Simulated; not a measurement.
## Migration: Be started in the widest void in diamond Si, 65 atoms, charge 0

Computed with an electronic-structure code, DFT, PBEsol, PAW, plane waves.

Command:

```sh
dft run in.yaml --threads 4 --pin off --max-ram 42750MiB --runs-dir r --events-out ev --progress --plain --backend cuda --devices 0, --max-vram 37GiB
```

The input less its lattice and atoms:

```yaml
crystal:
  symmetry: { detect: false }
kpoints:
  mp_grid: { grid: [1, 1, 1], shift: [0.25, 0.25, 0.25] }
hamiltonian:
  xc: pbesol
scf:
  occupations: { method: fermi_dirac, width: 0.01 }
neb:
  images: 5
  f_tol: 0.06
  max_iterations: 90
  relax_end_points: true
```

First end, relaxed:

```
Si Be
1.0
    10.86558    0.00000    0.00000
     0.00000   10.86558    0.00000
     0.00000    0.00000   10.86558
Si Be
64 1
Direct
  0.99929 0.99984 0.99970
  0.99975 0.00017 0.50023
  0.99974 0.50035 0.00003
  0.99874 0.49982 0.49968
  0.49994 0.00026 0.00012
  0.49931 0.99918 0.49969
  0.49933 0.49981 0.99903
  0.50084 0.50116 0.50106
  0.12498 0.12525 0.12509
  0.12273 0.12326 0.63109
  0.12268 0.63134 0.12298
  0.12435 0.62518 0.62501
  0.63062 0.12344 0.12320
  0.62487 0.12462 0.62499
  0.62489 0.62515 0.12446
  0.62704 0.62760 0.62736
  0.24975 0.25013 0.00039
  0.24741 0.24779 0.50279
  0.25029 0.75221 0.99876
  0.24887 0.75068 0.50007
  0.75162 0.25074 0.99878
  0.75035 0.24923 0.50007
  0.74969 0.75013 0.99970
  0.75059 0.75111 0.49904
  0.37510 0.37560 0.12644
  0.37439 0.37477 0.62714
  0.37538 0.87603 0.12568
  0.37476 0.87517 0.62542
  0.87560 0.37574 0.12564
  0.87468 0.37525 0.62540
  0.87453 0.87511 0.12489
  0.87514 0.87558 0.62551
  0.24974 0.00058 0.25000
  0.25021 0.99895 0.75200
  0.24730 0.50303 0.24754
  0.24886 0.50026 0.75056
  0.75156 0.99899 0.25053
  0.74967 0.99989 0.74998
  0.75034 0.50027 0.24912
  0.75054 0.49923 0.75087
  0.37515 0.12661 0.37544
  0.37540 0.12578 0.87584
  0.37439 0.62722 0.37458
  0.37483 0.62558 0.87500
  0.87563 0.12574 0.37557
  0.87458 0.12504 0.87495
  0.87473 0.62558 0.37510
  0.87515 0.62560 0.87537
  0.00023 0.25003 0.24987
  0.99845 0.25073 0.75202
  0.99846 0.75223 0.25056
  0.99953 0.75005 0.74989
  0.50233 0.24809 0.24792
  0.49992 0.24916 0.75046
  0.49993 0.75062 0.24901
  0.49877 0.75112 0.75092
  0.12609 0.37556 0.37538
  0.12536 0.37578 0.87589
  0.12537 0.87604 0.37563
  0.12449 0.87510 0.87493
  0.62693 0.37482 0.37467
  0.62504 0.37525 0.87498
  0.62502 0.87518 0.37508
  0.62515 0.87565 0.87549
  0.37016 0.37172 0.37133
```

The last end differs by the jump below and was relaxed too.

Atom 65 (Be) jumps. The converged band:

```csv
image,path length (Å),energy (eV),x of the mover (Å),y (Å),z (Å)
0,0.00,0.000,4.022,4.039,4.035
1,0.38,0.066,3.822,3.831,3.828
2,0.75,0.197,3.607,3.615,3.613
3,1.13,0.261,3.393,3.400,3.398
4,1.51,0.196,3.178,3.185,3.183
5,1.88,0.066,2.963,2.970,2.968
6,2.26,0.000,2.759,2.766,2.763
```

Highest image (3):

```
Si Be
1.0
    10.86558    0.00000    0.00000
     0.00000   10.86558    0.00000
     0.00000    0.00000   10.86558
Si Be
64 1
Direct
  0.00043 0.00091 0.00074
  0.99875 0.99921 0.49938
  0.99874 0.49955 0.99904
  0.99629 0.50316 0.50298
  0.49910 0.99922 0.99905
  0.50266 0.99676 0.50296
  0.50267 0.50314 0.99659
  0.49826 0.49871 0.49854
  0.12650 0.12696 0.12679
  0.12206 0.12254 0.62875
  0.12206 0.62892 0.12236
  0.12566 0.62647 0.62630
  0.62845 0.12255 0.12238
  0.62600 0.12611 0.62628
  0.62600 0.62646 0.12594
  0.62430 0.62478 0.62460
  0.24958 0.25005 0.99880
  0.24812 0.24854 0.50443
  0.24985 0.75129 0.99902
  0.24960 0.75069 0.49977
  0.75080 0.25031 0.99902
  0.75022 0.25006 0.49976
  0.75017 0.75063 0.99981
  0.74963 0.75010 0.50021
  0.37667 0.37709 0.12093
  0.37517 0.37564 0.62654
  0.37515 0.87500 0.12557
  0.37489 0.87441 0.62632
  0.87452 0.37561 0.12556
  0.87393 0.37536 0.62631
  0.87511 0.87558 0.12513
  0.87458 0.87505 0.62553
  0.24959 0.99898 0.24988
  0.24985 0.99920 0.75111
  0.24811 0.50461 0.24837
  0.24960 0.49994 0.75052
  0.75080 0.99919 0.25014
  0.75016 0.99998 0.75046
  0.75022 0.49994 0.24989
  0.74962 0.50039 0.74992
  0.37667 0.12111 0.37692
  0.37515 0.12574 0.87483
  0.37517 0.62672 0.37547
  0.37489 0.62649 0.87424
  0.87453 0.12573 0.37544
  0.87511 0.12530 0.87541
  0.87393 0.62649 0.37519
  0.87458 0.62570 0.87487
  0.99850 0.25004 0.24986
  0.99872 0.25032 0.75110
  0.99873 0.75128 0.25015
  0.99952 0.75063 0.75046
  0.50409 0.24857 0.24840
  0.49948 0.25006 0.75051
  0.49948 0.75068 0.24988
  0.49991 0.75011 0.74993
  0.12059 0.37712 0.37695
  0.12528 0.37562 0.87482
  0.12528 0.87500 0.37545
  0.12482 0.87559 0.87542
  0.62624 0.37562 0.37545
  0.62602 0.37536 0.87423
  0.62602 0.87441 0.37519
  0.62524 0.87505 0.87488
  0.31225 0.31291 0.31271
```

**Question.** What are the barriers forward and back?

**Answer.** 0.261 eV forward and 0.261 eV back, at the single k point (¼, ¼, ¼) without its symmetry partners. The one k point singles out an axis, so the ends can be distorted along it and jumps that symmetry makes equal can differ. The highest image climbed; that it is a first-order saddle isn't proved.

Time: 31 s of wall time on one NVIDIA H100 with 4 processor threads, on a host shared with other runs; peak host memory 2 GiB.
